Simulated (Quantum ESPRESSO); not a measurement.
## KNaMg₂F₆ (changed cell): field gradients at the nuclei

```yaml
crystal:
  lattice:
    - [0.00000, 3.96747, 4.08770]
    - [3.96747, 0.00000, 4.08770]
    - [3.96747, 3.96747, 0.00000]
  atoms:
    - { symbol: K, position: [0.00000, 0.00000, 0.00000] }
    - { symbol: Na, position: [0.50000, 0.50000, 0.50000] }
    - { symbol: Mg, position: [0.25000, 0.25000, 0.25000] }
    - { symbol: Mg, position: [0.75000, 0.75000, 0.75000] }
    - { symbol: F, position: [0.50000, 0.50000, 0.00000] }
    - { symbol: F, position: [0.00000, 0.00000, 0.50000] }
    - { symbol: F, position: [0.00000, 0.50000, 0.50000] }
    - { symbol: F, position: [0.50000, 0.00000, 0.00000] }
    - { symbol: F, position: [0.50000, 0.00000, 0.50000] }
    - { symbol: F, position: [0.00000, 0.50000, 0.00000] }
```
The cell was made here from a computed Materials Project entry: strained by +2 % along the cube axis and by -1 % across it, atoms relaxed (PBE without dispersion, pw.x of a modified build of Quantum ESPRESSO, symmetry kept). The parent is KNaMg2F6 in Fm-3m; whether this form has been observed was not checked. Stability against distortions was not tested.

Computed: field gradients by a PBE PAW density (pw.x of Quantum ESPRESSO, JTH datasets) with the all-electron reconstruction of Petrilli and co-workers, 30 Ha, k-mesh 5×5×5 through Γ.

```tsv
site	site symmetry	Vzz (a.u.)	η_Q	∣C_Q∣ (MHz)
K (atom 1)	4/mmm	under 0.02	–	under 0.27 (³⁹K)
Na (atom 2)	4/mmm	under 0.02	–	under 0.49 (²³Na)
Mg (atoms 3, 4)	-4m2	0.076	0.00	3.56 (²⁵Mg)
F1 (atoms 5, 6)	mmm	0.439	0.38	–
F2 (atoms 7, 8, 9, 10)	2/m	0.429	0.34	–
```

Quadrupole moments taken as inputs (sizes, barn, from the tables of PySCF and pymatgen): ³⁹K 0.0585, ²³Na 0.104, ²⁵Mg 0.199.

Convention: |Vzz| is the largest principal value, η_Q = (Vxx − Vyy)/Vzz, |C_Q| = |eQVzz/h|. Cores are frozen. Against all-electron runs on small test molecules, this scheme's |Vzz| missed by −6 to +4 % (−29 % in KF) on F. Mg had no test against all-electron runs.
